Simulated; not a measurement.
**MoS2 with oxygen replacing S: field gradients at two levels of theory**

Cell: a supercell of MoS2 (space group P6_3/mmc) built from a COD entry, with the ions relaxed around the defect (PBE).

```yaml
crystal:
  lattice:
    - [9.50700, 0.00000, 0.00000]
    - [-3.16900, 5.48887, 0.00000]
    - [0.00000, 0.00000, 12.32400]
  atoms:
    - { symbol: Mo, position: [0.11102, 0.33328, 0.24951] }
    - { symbol: Mo, position: [0.11108, 0.83334, 0.25004] }
    - { symbol: Mo, position: [0.44429, 0.33326, 0.25004] }
    - { symbol: Mo, position: [0.44426, 0.83319, 0.25001] }
    - { symbol: Mo, position: [0.77776, 0.33329, 0.25001] }
    - { symbol: Mo, position: [0.77775, 0.83338, 0.24999] }
    - { symbol: Mo, position: [0.21872, 0.17265, 0.74908] }
    - { symbol: Mo, position: [0.21820, 0.65500, 0.74910] }
    - { symbol: Mo, position: [0.55408, 0.16463, 0.74572] }
    - { symbol: Mo, position: [0.55550, 0.66749, 0.74658] }
    - { symbol: Mo, position: [0.89758, 0.17323, 0.74938] }
    - { symbol: Mo, position: [0.88980, 0.66729, 0.74778] }
    - { symbol: O, position: [0.11110, 0.33320, 0.66023] }
    - { symbol: S, position: [0.11193, 0.83407, 0.62174] }
    - { symbol: S, position: [0.44012, 0.33317, 0.62021] }
    - { symbol: S, position: [0.43904, 0.82612, 0.62015] }
    - { symbol: S, position: [0.78207, 0.33329, 0.62100] }
    - { symbol: S, position: [0.78269, 0.84028, 0.62123] }
    - { symbol: S, position: [0.22236, 0.16637, 0.12316] }
    - { symbol: S, position: [0.22232, 0.66718, 0.12316] }
    - { symbol: S, position: [0.55546, 0.16663, 0.12330] }
    - { symbol: S, position: [0.55546, 0.66660, 0.12324] }
    - { symbol: S, position: [0.88845, 0.16638, 0.12313] }
    - { symbol: S, position: [0.88882, 0.66661, 0.12320] }
    - { symbol: S, position: [0.11184, 0.33380, 0.88270] }
    - { symbol: S, position: [0.11420, 0.83570, 0.87360] }
    - { symbol: S, position: [0.44368, 0.33195, 0.87274] }
    - { symbol: S, position: [0.44271, 0.83276, 0.87291] }
    - { symbol: S, position: [0.77674, 0.33011, 0.87317] }
    - { symbol: S, position: [0.77812, 0.83601, 0.87375] }
    - { symbol: S, position: [0.22179, 0.16699, 0.37669] }
    - { symbol: S, position: [0.22177, 0.66572, 0.37667] }
    - { symbol: S, position: [0.55544, 0.16655, 0.37670] }
    - { symbol: S, position: [0.55546, 0.66666, 0.37671] }
    - { symbol: S, position: [0.88944, 0.16709, 0.37664] }
    - { symbol: S, position: [0.88893, 0.66673, 0.37673] }
```

Sites (sets of like atoms) are named by element and the number of their first atom in this list.

First run. Level of theory: DFT, PBE, plane waves and PAW, scalar-relativistic, 420 eV cutoff, Γ-centred 3×4×2 k-points, Fermi–Dirac smearing 0.01 eV.

| site | atom | V_zz (10²¹ V/m²) | η |
| --- | --- | --- | --- |
| Mo7 | 7 | -7.02 | 0.13 |
| Mo8 | 8 | -7.02 | 0.15 |
| Mo11 | 11 | -7.27 | 0.12 |
| Mo12 | 12 | -7.58 | 0.03 |
| O | 13 | -5.40 | 0.01 |
| S14 | 14 | -4.79 | 0.38 |
| S15 | 15 | -4.94 | 0.25 |
| S16 | 16 | -4.94 | 0.23 |
| S17 | 17 | -5.02 | 0.25 |
| S18 | 18 | -5.05 | 0.23 |
| S26 | 26 | -6.01 | 0.16 |
| S27 | 27 | -5.83 | 0.13 |
| S28 | 28 | -5.76 | 0.15 |
| S31 | 31 | -5.44 | 0.01 |

Second run. The same atoms and settings, except that the functional is r2SCAN and the cutoff is 500 eV.

Q: Given the first result, estimate the second.

A: 

```json
{"site": "Mo7", "atom": "7", "V_zz": "-7.10", "η": "0.09", "change of V_zz": "-0.08"}
{"site": "Mo8", "atom": "8", "V_zz": "-7.11", "η": "0.11", "change of V_zz": "-0.09"}
{"site": "Mo11", "atom": "11", "V_zz": "-7.36", "η": "0.08", "change of V_zz": "-0.09"}
{"site": "Mo12", "atom": "12", "V_zz": "-7.65", "η": "0.02", "change of V_zz": "-0.07"}
{"site": "O", "atom": "13", "V_zz": "-5.64", "η": "0.01", "change of V_zz": "-0.24"}
{"site": "S14", "atom": "14", "V_zz": "-4.95", "η": "0.34", "change of V_zz": "-0.16"}
{"site": "S15", "atom": "15", "V_zz": "-5.08", "η": "0.23", "change of V_zz": "-0.14"}
{"site": "S16", "atom": "16", "V_zz": "-5.07", "η": "0.21", "change of V_zz": "-0.13"}
{"site": "S17", "atom": "17", "V_zz": "-5.15", "η": "0.23", "change of V_zz": "-0.13"}
{"site": "S18", "atom": "18", "V_zz": "-5.18", "η": "0.21", "change of V_zz": "-0.13"}
{"site": "S26", "atom": "26", "V_zz": "-6.11", "η": "0.16", "change of V_zz": "-0.10"}
{"site": "S27", "atom": "27", "V_zz": "-5.93", "η": "0.14", "change of V_zz": "-0.10"}
{"site": "S28", "atom": "28", "V_zz": "-5.85", "η": "0.16", "change of V_zz": "-0.09"}
{"site": "S31", "atom": "31", "V_zz": "-5.49", "η": "0.01", "change of V_zz": "-0.05"}
```

The largest change of V_zz is on O, from -5.40 to -5.64. In per cent, |V_zz| changes by +1 on Mo, +4 on O, +1 to +3 on S (all sites that start above 0.5). The table leaves out 19 of the 33 sites, with |V_zz| up to 7.74; their tensors move by 0.10 at most along any direction. The statements above cover all sites.

The defect repeats with the cell of 36 atoms, so it feels its images: sites between two images don't show the values beside a lone defect, and zeros or small values of η there can come from the images' arrangement. Mo and S carry a gradient in the pure host already, so the values there aren't the defect's effect alone. Without spin–orbit coupling (the program notes it for Mo) the gradients can shift by some per cent, and by up to a factor of two, as the program warns.

Timing: of two timed runs behind this (inputs of 36 atoms), the shorter needed 3 min of wall time and the longer 5.4 min, on 4 threads of Arm Neoverse V1. Launch command: `dft run input.yaml --threads 4 --pin off --max-ram 8192MiB --backend cpu --events-out ev --progress --plain --runs-dir out`. The machines were shared, and the program was a development build.
